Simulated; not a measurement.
What DFT gives for SnBrF

```yaml
crystal:
  lattice:
    - [5.97773, 0.12938, -0.07965]
    - [0.09219, 4.40677, 0.04850]
    - [-0.13179, 0.11262, 10.08217]
  atoms:
    - { symbol: F, position: [0.40352, 0.25716, 0.52281] }
    - { symbol: F, position: [0.09392, 0.75142, 0.01627] }
    - { symbol: F, position: [0.90501, 0.23273, 0.98612] }
    - { symbol: F, position: [0.58994, 0.75819, 0.48229] }
    - { symbol: Br, position: [0.39345, 0.24753, 0.86869] }
    - { symbol: Br, position: [0.10279, 0.74535, 0.36114] }
    - { symbol: Br, position: [0.89435, 0.24752, 0.63617] }
    - { symbol: Br, position: [0.60823, 0.75355, 0.13834] }
    - { symbol: Sn, position: [0.22045, 0.25130, 0.09225] }
    - { symbol: Sn, position: [0.28740, 0.73989, 0.58696] }
    - { symbol: Sn, position: [0.71828, 0.25713, 0.41427] }
    - { symbol: Sn, position: [0.79000, 0.74799, 0.91394] }
```

Single point with r2SCAN, no spin polarisation. Cutoff 500 eV, PAW datasets, 3×4×2 (shifted by 0.5, 0, 0.5 steps) k mesh, fermi-dirac filling (width 0.0829 eV).

Formation energy: -1.54 eV an atom against the elements' usual phases (free molecules for gases, crystals otherwise, with no correction for O₂ or N₂), so it is bound against them; other compounds may still compete. Relaxing would lower it.
Electronic structure: The gap on the k mesh is 3.56 eV; the mesh may miss the band edges, so the true gap of this level can be smaller.
Stress: The pressure is 6.8 GPa (compression positive), so with the atoms held at these fractions the cell would first expand; the forces are large, so a full relaxation may end otherwise. The principal stresses 2.9, 6.8, 10.8 GPa differ, so its shape would change too.
Forces: The largest is on Br7: 1.93 eV/Å, components (0.70, 0.04, 1.79). It makes 177° with the line to a nearest neighbour, Sn11 at 2.45 Å, pointing away from it.
Band edges: Within 0.7 eV of the edges, the states project mainly on Br p (42 %), Sn s (35 %) and Sn p (13 %) below the gap and on Sn p (78 %) above it.
Contacts: F–Sn at 2.07 Å: least valence density 0.57 e/Å³ and ELF 0.18 there. F–F at 2.37 Å: least valence density 0.18 e/Å³ and ELF 0.04 there, a closed-shell (ionic or weak) contact. Br–Sn at 2.45 Å: least valence density 0.56 e/Å³ and ELF 0.42 there. These are pseudo-fields; inside the PAW spheres they differ from the all-electron ones.

Origin: a cell with some sites substituted, so it need not be a known compound. Caveats: an odd or shifted mesh can miss the band edges, so this level's true gap may be smaller; no spin-orbit coupling, which can shift this gap by tenths of an eV; atoms or cell far from equilibrium.

Time and hardware: the run behind this (12 atoms in its input) took 73 s of wall time on 2 threads (processor not recorded). The program was a development build.
